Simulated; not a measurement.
**CuAu-type MgPa**

Computed with an electronic-structure code (plane waves, PAW, 420 eV cutoff): PBE, scalar-relativistic, collinear spin, Γ-centred 12×12×8 mesh, 0.05 eV Gaussian smearing; PAW files: the program's generated set soft_2.

```cif
data_structure
_symmetry_space_group_name_H-M 'P 1'
_symmetry_Int_Tables_number 1
_cell_length_a 3.0580
_cell_length_b 3.0580
_cell_length_c 5.1280
_cell_angle_alpha 90.000
_cell_angle_beta 90.000
_cell_angle_gamma 90.000
_cell_volume 47.95
loop_
_atom_site_label
_atom_site_type_symbol
_atom_site_fract_x
_atom_site_fract_y
_atom_site_fract_z
_atom_site_occupancy
Pa1 Pa 0.00000 0.00000 0.00000 1
Mg1 Mg 0.50000 0.50000 0.50000 1
```

The structure was built from a prototype; whether the compound forms in it isn't claimed.

Magnetic state: non-magnetic, site spin moments none.

The cell above was scaled in volume, and shape and atoms were relaxed at each volume within its symmetry. Energies are counted from the cell above.

The cell is relaxed to zero pressure at this level.

```tsv
V (Å³/atom)	ΔE (meV/atom)	P (GPa)
22.66	14.9	3.9
23.02	7.6	2.7
23.50	1.7	1.3
23.98	0.0	-0.1
24.46	2.0	-1.3
24.94	7.5	-2.4
25.66	21.5	-3.9
26.37	41.7	-5.2
```

Task: What do the points give for the equilibrium volume, the bulk modulus and its pressure derivative (third-order Birch–Murnaghan)?

Result: V0 = 23.95 Å³/atom, B0 = 63 GPa, B0′ = 3.4.

B0·V0 = 62.9 GPa × 23.95 Å³ = 9.40 eV/atom sets the scale: near the minimum ΔE ≈ ½ B0 V0 x², with x = V/V0 − 1, and a pressure of 0.6 GPa squeezes the volume by about 1 %. At the ends of the curve: x = −5.4 % predicts 13.7 meV/atom and the run gives 14.9; x = +10.1 % predicts 48.1 meV/atom and the run gives 41.7. The curve is steeper than the parabola on the compressed side and flatter on the expanded side: the bulk modulus rises with pressure.

Scalar-relativistic only: spin–orbit splittings of the heavy atoms' levels are missing. The run wasn't fully tested for a lower electronic state. The run is a metal.

Time and hardware: 8 of the runs behind this (inputs of 2 atoms) needed 58 s to 1.8 min of wall time each (median 75 s), on 2 threads (processor not recorded). The program was a development build.
